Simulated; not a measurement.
Values for one crystal, relaxed and computed with an electronic-structure code at the r²SCAN level (PAW); other levels are named.

```yaml
volume_per_atom: 13.72 Å³
band_gap: 1.13 eV (indirect)
conduction_band_minimum: at Γ
smallest_direct_gap_on_the_standard_path: 1.19 eV
valence_band_maximum: at Σ0 (k = 0.292, 0.292, 0.000)
Formation energy from the elements (no fitted shifts): -1.30 eV/atom
```

Problem. Which compound is it?
(A) Sb2O5, Cmcm (Sb on 8f, O on 4c, O on 8f, O on 8f)
(B) SiC, zinc blende
(C) B2O3, P3_121 (B on 6c, O on 6c, O on 3a)
(D) KTaO3, cubic perovskite

Solution. A, Sb2O5, Cmcm (Sb on 8f, O on 4c, O on 8f, O on 8f)

The first step of the workflow began from a Materials Project structure, measured or hypothetical; the Crystallography Open Database copy checked does not list it. COD files the formula under space group No. 15, so this cell is another polymorph or a model. Its standing as an ambient phase is unchecked. The cell was relaxed with r²SCAN under the symmetry of its start; its stability against distortions is not shown here. The references are the lowest solids computed at this level, not always the standard phases (solids in place of the gases). Scalar-relativistic: spin–orbit coupling is off unless named, which matters more the heavier the elements.

Potentials: the later of the program's two PAW sets.
